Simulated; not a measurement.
Starting cell, TiPt (CsCl type):

```xyz
4
Lattice="6.2298 0.0000 0.0000 0.0000 3.1149 0.0000 0.0000 0.0000 3.1149" Properties=species:S:1:pos:R:3 pbc="T T T"
Ti     1.5575     1.5575     1.5575
Ti     4.6724     1.5575     1.5575
Pt     0.0000     0.0000     0.0000
Pt     3.1149     0.0000     0.0000
```

A phonon eigenvector at X = (0.5, 0.0, 0.0) is frozen into this cell: atom i moves by Q times the vector below, so Q is the largest atomic displacement, in Å. The cell is held. (q is in reciprocal vectors of the primitive cell; the cell shown is doubled to hold the pattern.)

```tsv
atom	x	y	z
Pt3	1.000	0.000	0.000
Pt4	-1.000	0.000	0.000
```

Atoms not listed stay in place.

Computed with LDA (plane waves to 420 eV, PAW, scalar-relativistic). k mesh 8×15×15 (Γ-centred), Fermi-Dirac smearing 0.05 eV. E stands for the smeared free energy. With partly filled bands, energies and forces of such displacements shift with the k mesh and the smearing. Spin-orbit coupling is left out, though Pt is heavy. TiPt is run without spin polarisation. TiPt was relaxed with its symmetry unable to fall. ΔE is measured from the undisplaced structure. The last digit holds for this mesh only.

| Q (Å) | ΔE (meV/cell) |
|---|---|
| -0.1000 | 25.55 |
| -0.0833 | 16.35 |
| -0.0667 | 9.71 |
| -0.0500 | withheld |
| -0.0333 | 2.17 |
| -0.0167 | 0.53 |
| 0.0000 | 0.00 |
| 0.0167 | 0.53 |
| 0.0333 | 2.17 |
| 0.0500 | withheld |
| 0.0667 | 9.71 |
| 0.0833 | 16.35 |
| 0.1000 | 25.55 |

Q: Fit an even polynomial form (powers 2, 4, 6) to the given rows and predict ΔE at Q = -0.0500.

A: Least squares on the 11 given rows: ΔE = (1865)·Q² + (74280)·Q⁴ + (-528200)·Q⁶, in meV/cell with Q in Å; root-mean-square residual 0.008 meV/cell. At -0.0500 the fit gives 5.12 meV/cell; the calculation gives 5.12 meV/cell, the same to the digits shown. The quadratic term alone would give 4.66 meV/cell.

(A displaced cell: forces are minus the slopes of the energy, force constants its curvatures, and phonons follow from these.)
